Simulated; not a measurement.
**TiPbO3 (cubic perovskite): scan of one atom of the cell**

Relaxed TiPbO3 (cubic perovskite):

```
CELL_PARAMETERS angstrom
      3.96654     0.00000     0.00000
      0.00000     3.96654     0.00000
      0.00000     0.00000     3.96654
ATOMIC_POSITIONS crystal
  Pb 0.00000 0.00000 0.00000
  Ti 0.50000 0.50000 0.50000
  O  0.00000 0.50000 0.50000
  O  0.50000 0.50000 0.00000
  O  0.50000 0.00000 0.50000
```

Scan: atom 3 (O, nearest neighbour Ti at 1.983 Å; its periodic images, 4.0 Å or more away, move with it) is displaced towards the nearest neighbour, direction (-1.000, 0.000, 0.000) in Cartesian axes, by s. The other atoms stay.

The numbers are results of PBE (plane waves to 420 eV, PAW, scalar-relativistic), not measurements. k mesh 7×7×7 (Γ-centred), Fermi-Dirac smearing 0.05 eV. Energies are smeared free energies. Stress and pressure are positive under compression. Left out: 4 of 11 points, with atoms too close for the PAW data. F∥ is the force on the atom along that direction. Spin-orbit coupling is left out, though Pb is heavy. The PAW data are the program's earlier set. This is a high-temperature form of TiPbO3. TiPbO3 is run without spin polarisation. TiPbO3 was relaxed with its symmetry unable to fall. ΔE is measured from the undisplaced structure.

```json
[
 {"s (Å)": "-0.240", "ΔE (meV/cell)": "281.1", "P (GPa)": "5.00", "F∥ (eV/Å)": "2.922"},
 {"s (Å)": "-0.160", "ΔE (meV/cell)": "107.7", "P (GPa)": "2.17", "F∥ (eV/Å)": "1.519"},
 {"s (Å)": "-0.080", "ΔE (meV/cell)": "24.3", "P (GPa)": "0.53", "F∥ (eV/Å)": "0.630"},
 {"s (Å)": "0.000", "ΔE (meV/cell)": "0.0", "P (GPa)": "0.00", "F∥ (eV/Å)": "0.000"},
 {"s (Å)": "0.080", "ΔE (meV/cell)": "24.3", "P (GPa)": "0.53", "F∥ (eV/Å)": "-0.630"},
 {"s (Å)": "0.160", "ΔE (meV/cell)": "107.7", "P (GPa)": "2.17", "F∥ (eV/Å)": "-1.519"},
 {"s (Å)": "0.240", "ΔE (meV/cell)": "281.1", "P (GPa)": "5.00", "F∥ (eV/Å)": "-2.922"}
]
```

Key numbers:

Energy at s = 0.240 Å: 281.1 meV/cell
Force along the line at s = -0.240 Å: 2.92 eV/Å
Symmetry of the curve: even: the same for both signs
Shape of the curve: a single well with its minimum at or next to zero displacement
Force constant k = d²E/ds² at s = 0 (finite differences): 7.34 eV/Å²
Harmonic estimate at the end of the scan: ½ks² = 211.3 meV/cell against the computed 281.1 meV/cell, so the well is stiffer than harmonic there

(A displaced cell: forces are minus the slopes of the energy, force constants its curvatures, and phonons follow from these.)
